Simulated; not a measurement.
Relaxed PtS (space group P4_2/mmc):

```yaml
crystal:
  lattice:
    - [6.89175, 0.00000, 0.00000]
    - [0.00000, 3.44587, 0.00000]
    - [0.00000, 0.00000, 6.04660]
  atoms:
    - { symbol: Pt, position: [0.25000, 0.00000, 0.50000] }
    - { symbol: Pt, position: [0.75000, 0.00000, 0.50000] }
    - { symbol: Pt, position: [0.00000, 0.50000, 0.00000] }
    - { symbol: Pt, position: [0.50000, 0.50000, 0.00000] }
    - { symbol: S, position: [0.00000, 0.00000, 0.75000] }
    - { symbol: S, position: [0.50000, 0.00000, 0.75000] }
    - { symbol: S, position: [0.00000, 0.00000, 0.25000] }
    - { symbol: S, position: [0.50000, 0.00000, 0.25000] }
```

The atoms are displaced by Q × the pattern below (from a DFPT mode at X = (0.5, 0.0, 0.0), largest move 1; Q in Å), at fixed cell. (q is in reciprocal vectors of the primitive cell; the cell shown is doubled to hold the pattern.)

| atom | x | y | z |
|---|---|---|---|
| Pt3 | 0.000 | -0.293 | 0.000 |
| Pt4 | 0.000 | 0.293 | 0.000 |
| S5 | 0.000 | 1.000 | 0.000 |
| S6 | 0.000 | -1.000 | 0.000 |
| S7 | 0.000 | 1.000 | 0.000 |
| S8 | 0.000 | -1.000 | 0.000 |

Atoms not listed stay in place.

Computed with LDA (plane waves to 420 eV, PAW, scalar-relativistic). k mesh 5×10×6 (Γ-centred), Fermi-Dirac smearing 0.05 eV. Energies are smeared free energies. As the smearing reaches across the gap at some points, energies and forces of such displacements shift with the k mesh and the smearing. PtS is run without spin polarisation. PtS was relaxed with its symmetry unable to fall. Spin-orbit coupling is left out, though Pt is heavy. ΔE is measured from the undisplaced structure.

Give the computed ΔE (eV/cell) and −dE/dQ from forces (eV/Å) at Q (Å) = -0.280, -0.187, -0.093, 0.047, 0.093, 0.187, 0.233, 0.280.


```
Q (Å)   ΔE (eV/cell)  −dE/dQ from forces (eV/Å)
------  ------------  -------------------------
-0.280         3.383                     24.625
-0.187         1.471                     16.164
-0.093         0.360                      7.771
0.047          0.089                     -3.840
0.093          0.360                     -7.771
0.187          1.471                    -16.164
0.233          2.327                    -20.523
0.280          3.383                    -24.625
```

(A displaced cell: forces are minus the slopes of the energy, force constants its curvatures, and phonons follow from these.)
